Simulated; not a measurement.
Values for one crystal, relaxed and computed with DFT-r²SCAN with PAW potentials; other levels are named.

| Property | Result |
|---|---|
| Volume per atom | 20.22 Å³ |
| Electronic character | metallic (no gap) |
| Formation energy from the elements (no fitted shifts) | -0.40 eV/atom |
| Density of states at the Fermi level | 0.46 states/eV per atom (mean over ±0.08 eV) |

Question: Which of these materials gives this?
A) ZrGa5Co, P4/mmm (Zr on 1a, Ga on 4i, Ga on 1c, Co on 1b)
B) ZnGa11Co4, P2/m (Pearson symbol mP16)
C) NbCo2, cubic Laves (MgCu2 type)
D) Zr4In5Co2, P2/m (Pearson symbol mP11)

Answer: D, Zr4In5Co2, P2/m (Pearson symbol mP11)

The workflow started from a Materials Project entry (that database holds measured and hypothetical structures alike); the Crystallography Open Database copy checked does not list it. Whether it is the stable phase at ambient conditions was not checked. The r²SCAN relaxation kept the symmetry of its start; whether a distortion lowers the energy is not shown. No spin polarisation was allowed. The references are the lowest solids computed at this level, not always the standard phases. Spin–orbit coupling is left out wherever it is not named.

Potentials: the later of the program's two PAW sets.
